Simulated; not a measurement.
**La3Sc2B10Pt10C5: frames of a relaxation, 3 La, 2 Sc on the 5 sites of La, cell and atoms relaxed**

Level of theory: PBE, no spin polarisation, scalar-relativistic; plane waves to 420 eV (PAW set soft_2), k-mesh 4×4×4.

Positions in Å and forces in eV/Å; free energies count from the last frame, each frame in a plane-wave basis chosen at its own cell.

```
30
Lattice="-1.919 5.758 5.377 5.758 1.919 -5.377 -5.758 -1.919 -5.377" Properties=species:S:1:pos:R:3:forces:R:3 pbc="T T T" step=1 dE=0.666eV
B    -1.930    1.917   -1.473    0.138   -0.067   -0.182
B     0.033   -0.014   -6.887   -0.242    0.141    0.803
B     1.896    1.909   -1.463    0.131   -0.065    0.078
B     1.936    5.750   -1.445   -0.174    0.124   -1.878
B    -5.770    1.923   -1.492    0.124    0.028    0.021
B     3.840    3.841   -3.887    0.049   -0.096    0.028
B    -1.942    5.754    1.513    0.133    0.045   -1.192
B    -3.846    0.011   -3.894    0.111   -0.186    0.288
B    -3.834    3.852   -3.872   -0.075   -0.078   -1.042
B     0.004    3.831   -3.876    0.075   -0.074   -0.735
C    -1.920    1.965    0.006   -0.020   -1.273    0.019
C    -0.002   -0.021   -5.386    0.532    0.565    0.439
C    -3.853    0.006   -5.361   -0.409   -0.705   -0.266
C     1.920    5.751   -0.026    0.063    1.080    2.930
C     0.007    3.808   -5.386    0.114    0.155    0.534
La   -1.879    1.912   -5.411   -0.008    0.151    0.241
Sc   -0.007    0.012    0.032   -0.168    0.012   -0.021
Sc    1.898    1.916   -5.391    0.138   -0.070    0.013
La   -3.841    3.829    0.008   -0.248   -0.125   -0.047
La    0.017    3.805    0.008   -0.132    0.342   -0.003
Pt   -1.893    3.860   -2.724   -0.543   -0.552   -0.140
Pt   -0.001    1.923   -8.068    0.226   -0.245   -0.043
Pt    1.927    3.809   -2.647    0.028    0.201   -0.530
Pt   -1.914   -0.006   -2.681   -0.290   -0.053    0.570
Pt   -0.006    5.778    2.689   -0.049   -0.258    0.061
Pt    0.009    1.914   -2.700   -0.101   -0.103    0.122
Pt   -0.020    5.732   -2.672    0.553    0.681   -0.184
Pt   -1.914   -0.019   -8.052    0.036    0.284   -0.704
Pt   -1.921    3.842    2.668   -0.018    0.055    0.465
Pt   -3.828    1.916   -2.700    0.024    0.083    0.355
```

```
30
Lattice="-1.916 5.758 5.405 5.721 1.912 -5.406 -5.721 -1.911 -5.405" Properties=species:S:1:pos:R:3:forces:R:3 pbc="T T T" step=6 dE=0.000eV
B    -1.901    1.861   -1.484   -0.003    0.015    0.002
B     0.026    0.034   -6.879    0.001    0.000    0.013
B     1.883    1.877   -1.474    0.000   -0.004    0.018
B     1.891    5.806   -1.483    0.009   -0.003    0.001
B    -5.723    1.921   -1.478   -0.001    0.000    0.009
B     3.821    3.778   -3.915   -0.004   -0.007    0.001
B    -1.891    5.791    1.477    0.000    0.002   -0.010
B    -3.837   -0.036   -3.930   -0.003   -0.001   -0.004
B    -3.828    3.893   -3.914    0.001   -0.002   -0.002
B    -0.002    3.832   -3.922    0.003    0.002   -0.015
C    -1.892    1.728    0.004   -0.003   -0.005   -0.002
C     0.108    0.112   -5.404   -0.006    0.000    0.000
C    -3.921   -0.115   -5.404    0.004    0.007   -0.006
C     1.882    5.943    0.004    0.002   -0.002   -0.009
C     0.003    3.827   -5.403   -0.005    0.004    0.006
La   -1.897    1.964   -5.404    0.004    0.002    0.001
Sc   -0.143    0.039    0.005    0.000   -0.008   -0.001
Sc    2.040    1.878   -5.405    0.001    0.003    0.001
La   -3.830    3.793    0.002   -0.007    0.000   -0.002
La   -0.003    3.835    0.002    0.002   -0.002    0.001
Pt   -1.914    3.845   -2.702    0.004    0.003   -0.025
Pt    0.005    1.915   -8.108    0.000   -0.003   -0.027
Pt    1.906    3.823   -2.700    0.006   -0.007   -0.023
Pt   -1.907   -0.002   -2.723    0.001    0.003   -0.023
Pt   -0.011    5.752    2.705   -0.004    0.003   -0.029
Pt    0.003    1.915   -2.699    0.004   -0.001    0.029
Pt   -0.011    5.752   -2.701   -0.002    0.006    0.029
Pt   -1.906    0.000   -8.084   -0.002   -0.002    0.030
Pt   -1.914    3.845    2.710    0.000   -0.002    0.015
Pt   -3.814    1.911   -2.699   -0.001   -0.001    0.021
```

Cost: the PBE cell relaxation behind this (30 atoms in its input) took 5.8 min on 8 threads of Arm Neoverse V1, with a peak memory of 3.9 GiB. Command: `dft run input.yaml --threads 8 --pin off --max-ram 14336MiB --backend cpu --events-out ev --progress --plain --runs-dir out`. The host was shared, so the time is rough. The program was a development build.
